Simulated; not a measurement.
Re:
```yaml
crystal:
  lattice:
    - [1.38032, 0.79693, 6.68540]
    - [-1.38032, 0.79693, 6.68540]
    - [0.00000, -1.59386, 6.68540]
  atoms:
    - { symbol: Re, position: [0.00000, 0.00000, 0.00000] }
    - { symbol: Re, position: [0.22234, 0.22234, 0.22234] }
    - { symbol: Re, position: [0.77766, 0.77766, 0.77766] }
```

Relaxed with r²SCAN. Special points in fractions of this cell's reciprocal vectors: Γ (0.000, 0.000, 0.000); T (0.500, 0.500, 0.500); H2 (0.824, 0.176, 0.500); H0 (0.500, -0.176, 0.176); L (0.500, 0.000, 0.000); S0 (0.338, -0.338, 0.000); S2 (0.662, 0.000, 0.338); F (0.500, 0.000, 0.500).

**Question.** List the band energies nearest the Fermi level at these points for DFT-r²SCAN with PAW potentials.

**Answer.** In eV from the Fermi level; about four levels below and three above (degenerate sets whole), none deeper than 8.9 eV; points with the same levels are listed once.

```
k                     below                above
--  -----------------------  -------------------
Γ   -1.58 -1.58 -1.21 -1.21  0.65 0.65 2.73 2.73
T   -1.66 -1.66 -1.26 -1.26       0.42 1.21 1.21
H2  -2.43 -2.29 -2.26 -0.18       0.30 2.01 3.27
L   -2.16 -2.08 -1.71 -0.35       1.78 1.97 2.02
S0  -2.41 -2.35 -2.30 -0.16       0.31 2.01 3.25
F   -1.11 -1.01 -0.91 -0.71       1.46 4.10 4.25
```

Space group R-3m (9R (Sm type)). The workflow started from a Materials Project entry (that database holds measured and hypothetical structures alike); the Crystallography Open Database copy checked does not list it. It is not the phase usual at ambient conditions (space group No. 194). Symmetry was held in the r²SCAN relaxation; whether a distortion lowers the energy is not shown. No spin polarisation was allowed. Scalar-relativistic: spin–orbit coupling is off unless named, which matters more the heavier the elements.

Potentials: the later of the program's two PAW sets.
